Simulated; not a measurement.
## RaAu in the CrB-type structure

The computed numbers are results of PBE, scalar-relativistic (no spin polarisation) in a plane-wave PAW code at 600 eV, Γ-centred 8×8×8 mesh, 0.05 eV Gaussian smearing. The datasets are the program's generated set soft_2.

```
Ra Au
1.0
     2.31202   -6.33596    0.00000
     2.31202    6.33596    0.00000
     0.00000    0.00000    5.06943
Ra Au
2 2
Direct
  0.86551 0.13449 0.25000
  0.13449 0.86551 0.75000
  0.58115 0.41885 0.25000
  0.41885 0.58115 0.75000
```

This is a trial structure made by placing the elements on a prototype's sites, so it needn't be the stable form.

The cell above was scaled in volume, and shape and atoms were relaxed at each volume within its symmetry. Energies are counted from the cell above.

At this volume the pressure is -0.12 GPa; it isn't quite the equilibrium of this level of theory.

```json
{"V (Å³/atom)": "35.65", "ΔE (meV/atom)": "4.2", "P (GPa)": "1.09"}
{"V (Å³/atom)": "36.39", "ΔE (meV/atom)": "0.7", "P (GPa)": "0.45"}
{"V (Å³/atom)": "37.13", "ΔE (meV/atom)": "0.0", "P (GPa)": "-0.12"}
{"V (Å³/atom)": "37.87", "ΔE (meV/atom)": "1.8", "P (GPa)": "-0.63"}
{"V (Å³/atom)": "38.62", "ΔE (meV/atom)": "?", "P (GPa)": "?"}
```

Question: Fill in the withheld row.

Answer: ΔE (meV/atom): 5.8, P (GPa): -1.08.

Question: What do the points give for the equilibrium volume, the bulk modulus and its pressure derivative (third-order Birch–Murnaghan)?

Answer: V0 = 36.95 Å³/atom, B0 = 28 GPa, B0′ = 4.9.

B0·V0 = 27.6 GPa × 36.95 Å³ = 6.36 eV/atom sets the scale: near the minimum ΔE ≈ ½ B0 V0 x², with x = V/V0 − 1, and a pressure of 0.28 GPa squeezes the volume by about 1 %.

Scalar-relativistic only: spin–orbit splittings of the heavy atoms' levels are missing. The run is a metal.

Wall times with 4 atoms in the input, where recorded: PBE fixed-volume relaxation (4 runs), 2.9 to 3.6 min each; PBE single point, 3.7 min. They ran on 2 threads (processor not recorded). The times give a sense of scale, and aren't a controlled comparison. The program was a development build.
